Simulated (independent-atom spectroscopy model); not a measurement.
**Rb₂TlAuCl₆: ion backscattering**

Material: Rb₂TlAuCl₆, density 4.46 g/cm³ (from a DFT-relaxed cell). Simulated ion backscattering from a thin film (Rutherford cross sections with L'Ecuyer screening, mean atomic weights, no energy loss or resonances); ideal resolution, and atoms about as light as the ion give no peak.

Conditions: 2 MeV ⁴He ions, scattering angle 170°.

```tsv
energy (keV)	assignment	relative intensity	kinematic factor	cross section (b/sr)
1275	Cl	26.2	0.6375	0.370
1660	Rb	42.1	0.8302	1.78
1845	Au	95.2	0.9225	8.07
1850	Tl	100.0	0.9252	8.48
```

Problem. How do the shares of the listed intensity compare with the atomic fractions?

Solution. Tl: 38.0 % of the intensity, 10.0 % of the atoms; Au: 36.1 % of the intensity, 10.0 % of the atoms; Rb: 16.0 % of the intensity, 20.0 % of the atoms; Cl: 9.9 % of the intensity, 60.0 % of the atoms. The Rutherford cross section grows roughly as Z².
